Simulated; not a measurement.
## LuPt3, settings compared

The input file (plane waves):

```yaml
crystal:
  lattice:
    - [4.05134, 0.0, 0.0]
    - [0.0, 4.05134, 0.0]
    - [0.0, 0.0, 4.05134]
  atoms:
    - { symbol: Pt, position: [0.0, 0.5, 0.5] }
    - { symbol: Pt, position: [0.5, 0.0, 0.5] }
    - { symbol: Pt, position: [0.5, 0.5, 0.0] }
    - { symbol: Lu, position: [0.0, 0.0, 0.0] }
  symmetry: { tolerance: 0.0003 }
kpoints:
  mp_grid: { grid: [5, 5, 5], shift: [0, 0, 0] }
magnetization:
  spin_polarized: false
scf:
  occupations: { method: fermi_dirac }
hamiltonian:
  pseudopotentials: { kind: paw }
  xc: pbe
basis:
  ecutwfc: 420
output:
  forces: true
  stress: true
  eigenvalues: true
relax:
  max_steps: 40
  cell: {}
```

The command:

```bash
dft run input.yaml --threads 1 --pin off --max-ram 2560MiB --backend cpu --events-out ev --progress --plain --runs-dir out
```

Origin of the cell: a database entry, scaled a little.

The smearing width isn't typed, so it takes its default of 0.1 eV.

Output of this run (shortened):

```
Pseudopotentials: kind: paw
Pseudopotential: Pt, paw, valence charge 18, recommended cutoff 420 eV (normal), Pt.paw
Pseudopotential: Lu, paw, valence charge 25, recommended cutoff 420 eV (normal), Lu.paw
Functional definition: PBE
  exchange = pbe_x(kappa = kappa, mu = beta*pi^2/3)
  correlation = pbe_c(beta = beta)
Crystal: 4 atoms, lattice volume = 66.496 Å³
Basis set: ecut = 420 eV, 1309 PW (Γ), exchange–correlation on 60×60×60 points (8 copies of the dense FFT grid, shifted against one another)
Bands: 48, of which v1, the nominal top of the filled ones, is band 40 counted from 1 (39 counted from 0)
Symmetry: 48 space group operations
Space group: Pm-3m (ITA 221), of the structure as read, at distance tolerance 1.2e-3 Å
k-points: 10 of 125
[… 4 lines left out …]
Initial density: superposition of atomic densities (neutral atoms: chi_scale 0, normalization atom), corrected by the library's trained network
Functional: x = pbe(κ = 0.804, μ = 0.219515), c = pbe(β = 0.066725)
SCF iter   1: F=—  HF=-52305.626043 eV  Δρ=5.22e-3  dr2=1.19e-2
SCF iter   2: F=—  HF=-52305.623528 eV  Δρ=2.37e-3  dr2=1.79e-3
SCF iter   3: F=—  HF=-52305.623919 eV  Δρ=9.55e-4  dr2=4.13e-4
SCF iter   4: F=—  HF=-52305.623772 eV  Δρ=5.73e-4  dr2=2.20e-4
SCF iter   5: F=—  HF=-52305.623751 eV  Δρ=2.25e-4  dr2=4.59e-5
SCF iter   6: F=—  HF=-52305.623728 eV  Δρ=6.57e-5  dr2=6.65e-6
SCF iter   7: F=—  HF=-52305.623726 eV  Δρ=1.61e-5  dr2=2.02e-7
SCF iter   8: F=-52305.623726 eV  HF=-52305.623726 eV  Δρ=7.35e-6  dr2=3.31e-8
relax step   1: F+E_penalty+E_count = -52305.623726 eV  Δ(F+E_penalty+E_count) = +0.000e0 eV  max|allowed force component| = 0.0 eV/Å  Δτ_max = 0.0000 Å  P = +5.113 GPa  Ω = 66.496 Å³  (8 SCF […]
relax step   2: F+E_penalty+E_count = -52305.522167 eV  Δ(F+E_penalty+E_count) = +1.016e-1 eV  max|allowed force component| = 0.0 eV/Å  Δτ_max = 0.0000 Å  P = -9.238 GPa  Ω = 72.391 Å³  energ […]
relax step   3: F+E_penalty+E_count = -52305.649833 eV  Δ(F+E_penalty+E_count) = -2.611e-2 eV  max|allowed force component| = 0.0 eV/Å  Δτ_max = 0.0000 Å  P = -0.580 GPa  Ω = 68.483 Å³  energ […]
relax step   4: F+E_penalty+E_count = -52305.650331 eV  Δ(F+E_penalty+E_count) = -4.974e-4 eV  max|allowed force component| = 0.0 eV/Å  Δτ_max = 0.0000 Å  P = -0.031 GPa  Ω = 68.275 Å³  energ […]
relax step   5: F+E_penalty+E_count = -52305.651250 eV  Δ(F+E_penalty+E_count) = -9.197e-4 eV  max|allowed force component| = 0.0 eV/Å  Δτ_max = 0.0000 Å  P = -0.035 GPa  Ω = 68.275 Å³  stress off target by 3.51e-2 GPa […]
SCF 5 converged in 7 iterations: F = -52305.651250 eV  dr2 = 1.66e-11
basis re-selected at this cell: Δ(F+E_penalty+E_count) = -9.197e-4 eV, ΔP = -0.004 GPa vs the last step (what re-selecting the basis moved, of the pressure what is left beyond the Pulay corre […]
SCF converged after 7 iterations
Free energy (F): -52305.651250 eV
Harris-Foulkes:  -52305.651250 eV  (|F-HF|=3.64e-11)
Internal energy: -52305.591921 eV  (E = F + TS)
E sigma→0 (E₀):  -52305.621586 eV
Entropy (-TS):   -0.059329 eV (-14.832 meV/atom)
Fermi energy:    21.022709 eV
--- Per-component energies (eV) ---
  E_band       = -292.836006
  E_kinetic    = 2337.569818
  E_local      = -10534.963707  (includes V_loc(G=0)·N_el)
  E_nonlocal   = 1175.078761
  E_hartree    = 4208.018729
  E_xc         = -1006.773602
  E_vxc        = -1171.059151  (∫ρ·V_xc dr)
  E_paw        = -35737.074606  (= ΣΔE_a)
  E_vpaw       = -515.499801  (= ΣTr[D̂ρ^β])
  E_aug_tail   = 0.000665  (compensation charges beyond the density's cutoff)
  E_ewald      = -12747.447981
  E_smearing   = -0.059329  (= −TS)
  Σ components = -52305.651250   (vs F -52305.651250, Δ=0.00e0)
--- Forces (eV/Å), atoms counted from 1 ---
  atom   1  Pt     0.000000     0.000000    -0.000000
  atom   2  Pt    -0.000000    -0.000000     0.000000
  atom   3  Pt     0.000000     0.000000     0.000000
  atom   4  Lu     0.000000     0.000000    -0.000000
  max |Σ_I F_I| component: 0.0 eV/Å
--- Stress (GPa, compression-positive) ---
       -0.035086      -0.000000      -0.000000
       -0.000000      -0.035086       0.000000
       -0.000000       0.000000      -0.035086
  P = ⅓ Tr σ = -0.0351 GPa (-0.351 kbar)
--- Relaxed structure (4 steps of the walk, 3 accepted, 1 SCFs on fresh bases) ---
  F+E_penalty+E_count = -52305.651250 eV   max|allowed force component| = 0.0 eV/Å   (the final SCF, on the basis selected at the relaxed cell)
  cell:  # Å, volume = 68.2751 Å³
    - [4.087152, 0.0, 0.0]
    - [0.0, 4.087152, 0.0]
    - [0.0, 0.0, 4.087152]
  atoms:
    - { symbol: Pt, position: [0.0, 0.5, 0.5] }
    - { symbol: Pt, position: [0.5, 0.0, 0.5] }
    - { symbol: Pt, position: [0.5, 0.5, 0.0] }
    - { symbol: Lu, position: [0.0, 0.0, 0.0] }
```

The same input was run again with these changes:

1. `scf.mixing.preconditioner` default → kerker_dos; `hamiltonian.dispersion` default → d4; `scf.initial_density.chi_scale` default → 0.1
2. `hamiltonian.xc` pbe → revpbe; `scf.convergence.dr2_threshold` default → 1.0e-09; `scf.occupations.method` fermi_dirac → methfessel_paxton; `scf.occupations.width` default → 0.001
3. `scf.lower_state_search` default → full; `hamiltonian.hubbard` default → { sites: [{ species: Pt, l: d, u_eff: 4.0 }], double_counting: fll }
4. `kpoints.mp_grid.grid` [5, 5, 5] → [3, 3, 3]; `magnetization` { spin_polarized: false } → { spin_polarized: true } (starts: random); `basis.xc_grid` default → 3; typed moments: Pt1 0.5, Pt2 -4, Pt3 -1, Lu4 2

```csv
run,end,SCF iterations,volume (Å³/atom),max force component (eV/Å),moment (μB),ΔE(σ→0) (meV/atom)
base,converged,43,17.07,0.000,–,0
1,converged,32,16.57,0.000,–,–
2,converged,54,17.33,0.000,–,–
3,converged,68,17.42,0.000,–,–
4,converged,55,17.00,0.000,0.00,-6.75
```

Energies are compared only where functional, datasets, charge and starting cell are the same.

Not properties of the system: run 4 (too coarse or loose: `kpoints.mp_grid.grid` = [3, 3, 3]).

Caveats of the base run: no moments, though an odd count or open d shells may carry them; no spin-orbit coupling, though heavy elements are present; the k mesh is coarse if the cell is a metal; the relaxation held the start's symmetry, so the end may be a saddle point.

Run 3: the end state was compared with a single point and may differ.
Run 4: a starting moment was lost; typed moments were cut to what the open shells hold.

The base run took 15 s on 1 thread of Arm Neoverse V2, with other jobs on the host, peak memory 0.35 GiB, from the program's own first density.
